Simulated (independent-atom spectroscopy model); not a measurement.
**X-ray fluorescence of NiH₁₂Cl₂O₆**

Material: NiH₁₂Cl₂O₆, density 2.041 g/cm³ (from a DFT-relaxed cell). Simulated primary fluorescence of a thick homogeneous sample (Sherman equation, xraylib cascade cross sections); no secondary enhancement or detector response. Only a fixed set of main lines is modelled (Kα, Kβ; from Sc Lℓ, Lη, Lα, Lβ1-4,6,15, Lγ1-3; from Gd Mα and Mβ, which are rough), and Siegbahn partners within 80 eV are merged at their weighted mean. Lines under 1 keV or 0.3 % are left out.

Conditions: 40 keV photons, incidence 90°, take-off 30° from the surface.

```
energy (keV)  assignment  relative intensity  depth (μm)
       2.622    Cl Kα1,2                0.85         5.5
       7.472    Ni Kα1,2               100.0          41
       8.265    Ni Kβ1,3                17.9          54
```

The depth is the 1/e sampling depth of each line in this geometry.

No peak is listed for H, O: its lines are not excited, lie outside the range or fall under the cut.
